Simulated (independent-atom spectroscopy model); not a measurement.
KTi₆Se₈: ion backscattering

Material: KTi₆Se₈, density 5.129 g/cm³ (from a DFT-relaxed cell). Simulated ion backscattering from a thin film (Rutherford cross sections with L'Ecuyer screening, mean atomic weights, no energy loss or resonances); ideal resolution, and atoms about as light as the ion give no peak.

Conditions: 2.3 MeV ⁴He ions, scattering angle 170°.

```
energy (keV)  assignment  relative intensity  kinematic factor  cross section (b/sr)
        1530           K                 3.9            0.6651                 0.351
        1649          Ti                31.2            0.7170                 0.474
        1880          Se               100.0            0.8176                  1.14
```
